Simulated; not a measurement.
**BeBr3: balancing the decomposition**

Theory: DFT PBE, scalar-relativistic, plane waves, PAW. All cells share a 420 eV cutoff and Γ-centred k meshes spaced at most about 0.3 Å⁻¹ (about 0.25 or finer for metals, 2π included). No spin polarisation.

The zero of energy is the elements' standard structures at the same level; no fitted shifts are applied. The references include crystalline Br.

These are static total energies at zero pressure. No dispersion correction is applied, so the spacing and binding between layers, chains or molecules are poorly described (BeBr3 P6_3/mmc, BeBr2 Ibam). The reference form of Br is held partly by dispersion forces, which this level lacks.

A trial structure of BeBr3 (reached from: La3Al type (P6_3/mmc); relaxed: space group P6_3/mmc (No. 194), a = 11.197 Å, c = 3.001 Å) has a formation energy of -0.347 eV/atom. At its composition the lowest mixture among the elements and 1 reference phase computed alike (others may be missing) consists of these:

```json
{"phase": "Br2 (solid)", "source": "element", "ΔE_f (eV/atom)": "0.000"}
{"phase": "BeBr2 (Ibam)", "source": "Materials Project", "ΔE_f (eV/atom)": "-1.043"}
```

**Question.** Write the balanced decomposition and find its energy per atom, per formula unit and per mole of formula units.

**Answer.** Balancing Be and Br gives 2 BeBr3 → Br2 + 2 BeBr2. The left side holds 8 atoms, and the products take 2/8 (Br2) and 6/8 (BeBr2) of them. The mixture therefore lies at 2/8 × (0.000) + 6/8 × (-1.043) = -0.782 eV/atom. The reaction energy is -0.782 − (-0.347) = -0.435 eV/atom. Times 4 atoms that is -1.740 eV per BeBr3, and times 96.485 it is -168 kJ per mole of BeBr3. Decomposition is downhill, so the trial structure is unstable against this mixture.
